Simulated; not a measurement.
Input:

CoSn$_{2}$ in space group I4/mcm (No. 140; Sn on 8h, Co on 4a), a = b = 6.3060 Å, c = 5.4355 Å, α = β = γ = 90.00°; the cell used has 6 atoms.

This is the r²SCAN-relaxed structure.

Question: All from the unnamed program at the r²SCAN level (PAW), unless another level is named. Predict the formation energy from the elements (no fitted shifts).

Answer: 0.12 eV/atom.

Question: And the density of states at the Fermi level?

Answer: 0.44 states/eV per atom (mean over ±0.08 eV).

The workflow started from an entry of the Crystallography Open Database (COD). Whether it is the stable phase at ambient conditions was not checked. The r²SCAN relaxation kept the symmetry of its start; whether a distortion lowers the energy is not shown. The workflow began spin-polarised and lost its moments. Axis ratios of metals converge slowly with the k-mesh, so a and c are less sure than the volume. The references are the lowest solids computed at this level, not always the standard phases. Scalar-relativistic: spin–orbit coupling is off unless named, which matters more the heavier the elements.

Potentials: the later of the program's two PAW sets.
